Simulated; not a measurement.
Property card for Hf2N2O

Hf$_{2}$N$_{2}$O:
```xyz
15
Lattice="6.7755 1.6199 0.0000 -6.7755 1.6199 0.0000 -1.4600 0.0000 7.9934" Properties=species:S:1:pos:R:3 pbc="T T T"
Hf    -7.5356     1.6199     6.4604
Hf     6.0757     1.6199     1.5330
Hf     1.0676     1.6199     3.7893
Hf    -2.5276     1.6199     4.2041
Hf     2.4465     1.6199     1.0504
Hf    -3.9065     1.6199     6.9431
N     -0.4747     1.6199     5.2442
N     -0.9852     1.6199     2.7492
N     -5.8526     1.6199     7.7031
N      4.3927     1.6199     0.2904
N     -5.4745     1.6199     2.2774
N      4.0145     1.6199     5.7160
O     -4.8195     1.6199     4.9345
O      3.3595     1.6199     3.0590
O      0.0000     1.6199     0.0000
```

Space group C2/m (No. 12); conventional cell a = 13.5510 Å, b = 3.2398 Å, c = 8.1257 Å, α = γ = 90.00°, β = 100.35°.

Method: PBEsol in a plane-wave PAW code. Geometry: relaxed at this level of theory. Other levels are named where they apply.

### Cell and energy

```json
{
  "volume_per_atom": "11.70 Å³",
  "density": "11.38 g/cm³",
  "Formation energy from the elements (no fitted shifts)": "-2216 meV/atom"
}
```

### Electronic structure

```json
{
 "band_gap": "1.90 eV (indirect)",
 "valence_band_maximum": "off the standard path, at k = (0.026, -0.026, 0.182) in fractions of the reciprocal vectors",
 "conduction_band_minimum": "at Y2 (k = 0.500, 0.500, 0.000 in fractions of the reciprocal vectors)",
 "smallest_direct_gap_on_the_standard_path": "2.18 eV",
 "hole_effective_mass": "0.51, 1.0, 1.8 mₑ (principal values)"
}
```

### Mechanics

```json
{
  "Bulk modulus (Birch–Murnaghan fit)": "232 GPa",
  "Pressure derivative B′": "4.6"
}
```

The first step of the workflow began from a Materials Project structure, measured or hypothetical; the Crystallography Open Database copy checked does not list it. Whether it is the stable phase at ambient conditions was not checked. Symmetry was held in the PBEsol relaxation; whether a distortion lowers the energy is not shown. No spin polarisation was allowed. The references are the lowest solids computed at this level, not always the standard phases (solids in place of the gases). Spin–orbit coupling is left out wherever it is not named.

Potentials: the later of the program's two PAW sets.
